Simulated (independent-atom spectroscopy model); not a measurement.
# PrFeGe₃: electron backscattering and penetration

Material: PrFeGe₃, density 7.474 g/cm³ (from a DFT-relaxed cell). Monte Carlo simulation with 6000 electron tracks, free-atom Dirac elastic cross sections and the Joy-Luo stopping power; no straggling, secondaries or channelling.

Beam tilt 70° from the normal.

| beam (keV) | backscatter coefficient | mean exit energy / beam energy | depth holding 99 % of tracks (nm) | median deposition depth (nm) | radius holding 90 % of exits (nm) |
| --- | --- | --- | --- | --- | --- |
| 3 | 0.59 | 0.78 | 57 | 12 | 35 |
| 5 | 0.60 | 0.80 | 120 | 28 | 72 |
| 50 | 0.63 | 0.85 | 5100 | 1300 | 2800 |

Run: 1.4 s of CPU time on 1 thread of Intel(R) Xeon(R) Processor @ 2.60GHz (shared host), peak memory 0.87 GiB.
